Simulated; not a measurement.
Given:

NbAl3:
```cif
data_Al3Nb
_chemical_formula_sum 'Al3 Nb1'
_space_group_name_H-M_alt 'P 1'
_space_group_IT_number 1
_cell_length_a 5.10489
_cell_length_b 5.10489
_cell_length_c 5.10489
_cell_angle_alpha 135.670
_cell_angle_beta 135.670
_cell_angle_gamma 64.491
loop_
_space_group_symop_operation_xyz
  'x, y, z'
loop_
_atom_site_label
_atom_site_type_symbol
_atom_site_fract_x
_atom_site_fract_y
_atom_site_fract_z
_atom_site_occupancy
Al1 Al 0.50000 0.50000 0.00000 1
Al2 Al 0.75000 0.25000 0.50000 1
Al3 Al 0.25000 0.75000 0.50000 1
Nb1 Nb 0.00000 0.00000 0.00000 1
```

This is the PBE-relaxed structure.

Q: All from the unnamed program at the PBE level (PAW), unless another level is named. Give the density of states at the Fermi level.

A: 0.14 states/eV per atom (mean over ±0.08 eV).

Q: And the formation energy from the elements (no fitted shifts)?

A: -0.42 eV/atom.

Q: Predict the gap with spin–orbit coupling.

A: none (metallic).

Space group I4/mmm. The first step of the workflow began from a Materials Project structure, measured or hypothetical; the Crystallography Open Database copy checked does not list it. With Al and Nb taken as one species the cell has the higher symmetry I4/mmm, so it may be an ordered model of a mixed-site phase. Whether it is the stable phase at ambient conditions was not checked. Symmetry was held in the PBE relaxation; of distortions, only those at the zone centre were tested. No spin polarisation was allowed. The references are the lowest solids computed at this level, not always the standard phases. Scalar-relativistic: spin–orbit coupling is off unless named, which matters more the heavier the elements.

Potentials: the later of the program's two PAW sets.
